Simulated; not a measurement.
Al12W in space group Im-3 (No. 204; Al on 24g, W on 2a) at seven volumes, PBEsol in a plane-wave PAW code, atoms relaxed at each in a fixed cubic cell. One row is withheld.

| V (Å³/atom) | P (GPa) |
|---|---|
| 14.992 | 11.30 |
| 15.487 | 6.91 |
| 15.981 | 3.17 |
| 16.475 | 0.00 |
| 16.969 | ? |
| 17.464 | -4.90 |
| 17.958 | -6.72 |

Question: Fit the shown pressures and predict the withheld one.

Answer: Third-order Birch–Murnaghan: P = (3/2)B₀(x^(7/2) − x^(5/2))[1 + (3/4)(B′ − 4)(x − 1)] with x = (V₀/V)^(2/3). Least squares on the six rows gives V₀ = 16.478 Å³/atom, B₀ = 95.92 GPa, B′ = 4.68. At V = 16.969, x = 0.9806 and P = -2.63 GPa. The run itself gave -2.67 GPa.

The workflow started from a Materials Project entry (that database holds measured and hypothetical structures alike); the Crystallography Open Database copy checked does not list it. Whether it is the stable phase at ambient conditions was not checked. The PBEsol relaxation kept the symmetry of its start; its stability against distortions is not shown here. The run is not spin-polarised. Scalar-relativistic: spin–orbit coupling is off unless named, which matters more the heavier the elements.

Potentials: the later of the program's two PAW sets.
